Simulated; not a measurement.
TiPbO$_{3}$ (tetragonal-perovskite type, space group P4mm)

Space group P4mm (No. 99); a = 3.8384 Å, b = 3.8384 Å, c = 4.7844 Å, α = 90.00°, β = 90.00°, γ = 90.00°

```
atom  site  symmetry       x       y       z
----  ----  --------  ------  ------  ------
Ti      1b       4mm  0.5000  0.5000  0.4812
Pb      1a       4mm  0.0000  0.0000  0.0402
O       1b       4mm  0.5000  0.5000  0.8448
O       2c      2mm.  0.0000  0.5000  0.3699
```

Grid over V/V₀ and (c/a)/(c/a)₀, subscript 0 meaning the relaxed cell; the conventional c axis lies along z; no internal relaxation.

Method: PBE (plane waves to 420 eV, PAW, scalar-relativistic). k mesh 9×9×7 (Γ-centred), Fermi-Dirac smearing 0.05 eV. E stands for the smeared free energy. Points where atoms come too close for the PAW data are left out (x in tables, blank in figures). As the atoms are clamped, bonds stretch with the cell, which overstates energies and stresses. Spin-orbit coupling is left out, though Pb is heavy. The PAW data are the program's earlier set. TiPbO3 is run without spin polarisation. TiPbO3 was relaxed with its symmetry unable to fall. The zero of ΔE is the relaxed starting cell.

```json
[
 {"ΔE (meV/atom)": "(c/a)/(c/a)₀ = 0.920", "V/V₀ = 0.960": "x", "V/V₀ = 0.980": "x", "V/V₀ = 1.000": "x", "V/V₀ = 1.020": "x", "V/V₀ = 1.040": "x"},
 {"ΔE (meV/atom)": "(c/a)/(c/a)₀ = 0.960", "V/V₀ = 0.960": "x", "V/V₀ = 0.980": "x", "V/V₀ = 1.000": "x", "V/V₀ = 1.020": "9.0", "V/V₀ = 1.040": "15.4"},
 {"ΔE (meV/atom)": "(c/a)/(c/a)₀ = 1.000", "V/V₀ = 0.960": "10.9", "V/V₀ = 0.980": "2.6", "V/V₀ = 1.000": "0.0", "V/V₀ = 1.020": "2.4", "V/V₀ = 1.040": "___"},
 {"ΔE (meV/atom)": "(c/a)/(c/a)₀ = 1.040", "V/V₀ = 0.960": "___", "V/V₀ = 0.980": "8.8", "V/V₀ = 1.000": "6.1", "V/V₀ = 1.020": "8.5", "V/V₀ = 1.040": "15.5"},
 {"ΔE (meV/atom)": "(c/a)/(c/a)₀ = 1.080", "V/V₀ = 0.960": "35.0", "V/V₀ = 0.980": "___", "V/V₀ = 1.000": "___", "V/V₀ = 1.020": "24.7", "V/V₀ = 1.040": "31.2"}
]
```

**Question.** Complete the blanks.

**Answer.** 
- (c/a)/(c/a)₀ = 1.000, V/V₀ = 1.040: 9.4
- (c/a)/(c/a)₀ = 1.040, V/V₀ = 0.960: 17.1
- (c/a)/(c/a)₀ = 1.080, V/V₀ = 0.980: 26.1
- (c/a)/(c/a)₀ = 1.080, V/V₀ = 1.000: 22.8

(Under strain, the slope of the energy per volume gives the stress and its curvature an elastic modulus.)
